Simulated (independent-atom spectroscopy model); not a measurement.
Mg₂VO₄: X-ray fluorescence

Material: Mg₂VO₄, density 3.605 g/cm³ (from a DFT-relaxed cell). Simulated primary fluorescence of a thick homogeneous sample (Sherman equation, xraylib cascade cross sections); no secondary enhancement or detector response. Only a fixed set of main lines is modelled (Kα, Kβ; from Sc Lℓ, Lη, Lα, Lβ1-4,6,15, Lγ1-3; from Gd Mα and Mβ, which are rough), and Siegbahn partners within 80 eV are merged at their weighted mean. Lines under 1 keV or 0.3 % are left out.

Input settings:

```yaml
task: "xrf"
elements: ["Mg", "V", "O"]
counts: [2, 1, 4]
density: 3.605   # g/cm^3
photon_energy: 8.048   # keV
incidence_angle: 45   # deg
take_off_angle: 45   # deg
```

Conditions: 8.048 keV photons, incidence 45°, take-off 45° from the surface.

```
energy (keV)  assignment  relative intensity  depth (μm)
       4.950     V Kα1,2               100.0          11
       5.427     V Kβ1,3                15.0          12
```

The depth is the 1/e sampling depth of each line in this geometry.

No peak is listed for Mg, O: its lines are not excited, lie outside the range or fall under the cut.
